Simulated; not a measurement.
Si₃N₄ in space group Fd-3m (No. 227; Si on 16c, Si on 8b, N on 32e) under volume change, LDA in a plane-wave PAW code, shape and atoms relaxed at each volume.

```tsv
V (Å³/atom)	E − E(relaxed) (meV/atom)	P (GPa)	gap on the k-mesh (eV)
7.393	77.4	36.72	3.74
7.637	32.6	22.57	3.61
7.881	7.7	10.42	3.48
8.125	0.0	-0.02	3.36
8.368	7.1	-8.97	3.25
8.612	26.6	-16.64	3.14
8.856	57.1	-23.21	3.03
```

Q: What does a third-order Birch–Murnaghan fit give for V₀, B₀ and B′?

A: V₀ = 8.12 Å³/atom, B₀ = 321 GPa, B′ = 4.1.

Q: How does the gap respond to pressure near equilibrium?

A: dE_g/d ln V ≈ -3.9 eV, so dE_g/dP = −(dE_g/d ln V)/B₀ ≈ 12 meV/GPa (for the gap sampled on this mesh).

Symmetry was held in the LDA relaxation; phonons on a q-mesh show no instability.

Potentials: the later of the program's two PAW sets.
